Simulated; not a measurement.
Input:

InS:
```
CELL_PARAMETERS angstrom
      4.88301     0.00000     0.00000
      0.00000    10.56862     0.00000
      0.00000     0.00000     3.95933
ATOMIC_POSITIONS crystal
  In 0.37788 0.62006 0.50000
  In 0.62212 0.37994 0.50000
  In 0.87788 0.87994 0.00000
  In 0.12212 0.12006 0.00000
  S  0.56159 0.84259 0.50000
  S  0.43841 0.15741 0.50000
  S  0.06159 0.65741 0.00000
  S  0.93841 0.34259 0.00000
```

This is the HSE06-relaxed structure. Tensor components refer to the Cartesian frame of this cell.

**Question.** All from DFT-HSE06 with PAW potentials, unless another level is named. Give the band gap.

**Answer.** 2.52 eV (indirect).

**Question.** What about the smallest direct gap on the standard path?

**Answer.** 2.64 eV.

**Question.** Give the valence-band maximum.

**Answer.** on the Γ–X line, 67 % of the way from Γ (k = 0.333, 0.000, 0.000 in fractions of the reciprocal vectors).

**Question.** Give the conduction-band minimum.

**Answer.** on the Y–Γ line, 47 % of the way from Y (k = 0.000, 0.266, 0.000 in fractions of the reciprocal vectors) (2 equivalent valleys).

Space group Pnnm. The workflow started from a Materials Project entry (that database holds measured and hypothetical structures alike); the Crystallography Open Database files this formula in space group No. 58, but the cells were not matched. Its standing as an ambient phase is unchecked. The cell was relaxed with HSE06 under the symmetry of its start; its stability against distortions is not shown here. The hybrid was solved on a coarse mesh, the path and, where they were found, the r²SCAN edge points; its band edges are the extreme levels among these. Scalar-relativistic: spin–orbit coupling is off unless named, which matters more the heavier the elements.

Potentials: the later of the program's two PAW sets.
